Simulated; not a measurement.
# Profile along the Sb–Ga line in hypothetical GaSb (rock salt)

hypothetical GaSb (rock salt)

```
CELL_PARAMETERS angstrom
      0.00000     2.84833     2.84833
      2.84833     0.00000     2.84833
      2.84833     2.84833     0.00000
ATOMIC_POSITIONS crystal
  Sb 0.00000 0.00000 0.00000
  Ga 0.50000 0.50000 0.50000
```

Fields along a shortest Sb–Ga line of a {100} plane (2.85 Å), from Sb to Ga, interpolated on the slice's grid (step about 0.1 Å). Method: PBEsol (plane waves to 420 eV, PAW, scalar-relativistic). k mesh 14×14×14. Inside the PAW spheres the values are not all-electron values, and peaks at nuclei hang on which shells count as valence. GaSb was placed on the rocksalt prototype; in this space group it isn't among the measured cells at hand, so it is a hypothetical phase, unless it forms under other conditions; the measured ambient cells at hand have space group No. 216. GaSb was relaxed with its symmetry unable to fall. Spin-orbit coupling is left out, though Sb is heavy.

```json
[
 {"distance from Sb (Å)": "0.00", "valence electron density (e/Å³)": "23.10", "electron localisation function": "x"},
 {"distance from Sb (Å)": "0.14", "valence electron density (e/Å³)": "20.44", "electron localisation function": "x"},
 {"distance from Sb (Å)": "0.29", "valence electron density (e/Å³)": "14.24", "electron localisation function": "x"},
 {"distance from Sb (Å)": "0.43", "valence electron density (e/Å³)": "7.97", "electron localisation function": "x"},
 {"distance from Sb (Å)": "0.57", "valence electron density (e/Å³)": "3.78", "electron localisation function": "0.11"},
 {"distance from Sb (Å)": "0.71", "valence electron density (e/Å³)": "1.72", "electron localisation function": "0.25"},
 {"distance from Sb (Å)": "0.86", "valence electron density (e/Å³)": "0.91", "electron localisation function": "0.35"},
 {"distance from Sb (Å)": "1.00", "valence electron density (e/Å³)": "0.58", "electron localisation function": "0.40"},
 {"distance from Sb (Å)": "1.14", "valence electron density (e/Å³)": "0.42", "electron localisation function": "0.47"},
 {"distance from Sb (Å)": "1.28", "valence electron density (e/Å³)": "0.33", "electron localisation function": "0.56"},
 {"distance from Sb (Å)": "1.43", "valence electron density (e/Å³)": "0.28", "electron localisation function": "0.57"},
 {"distance from Sb (Å)": "1.57", "valence electron density (e/Å³)": "0.27", "electron localisation function": "0.50"},
 {"distance from Sb (Å)": "1.71", "valence electron density (e/Å³)": "0.30", "electron localisation function": "0.39"},
 {"distance from Sb (Å)": "1.85", "valence electron density (e/Å³)": "0.38", "electron localisation function": "0.32"},
 {"distance from Sb (Å)": "2.00", "valence electron density (e/Å³)": "0.56", "electron localisation function": "0.29"},
 {"distance from Sb (Å)": "2.14", "valence electron density (e/Å³)": "1.01", "electron localisation function": "0.24"},
 {"distance from Sb (Å)": "2.28", "valence electron density (e/Å³)": "2.50", "electron localisation function": "0.14"},
 {"distance from Sb (Å)": "2.42", "valence electron density (e/Å³)": "7.76", "electron localisation function": "x"},
 {"distance from Sb (Å)": "2.56", "valence electron density (e/Å³)": "21.44", "electron localisation function": "x"},
 {"distance from Sb (Å)": "2.71", "valence electron density (e/Å³)": "41.46", "electron localisation function": "x"},
 {"distance from Sb (Å)": "2.85", "valence electron density (e/Å³)": "51.74", "electron localisation function": "x"}
]
```

x: too close to a nucleus for the ELF to mean much.

Density on the Sb–Ga line (2.85 Å) at its density minimum, 1.6 Å from Sb: 0.27 e/Å³. ELF at that point: 0.50. ELF maximum in the middle third of the Sb–Ga line: 0.57, 1.4 Å from Sb.
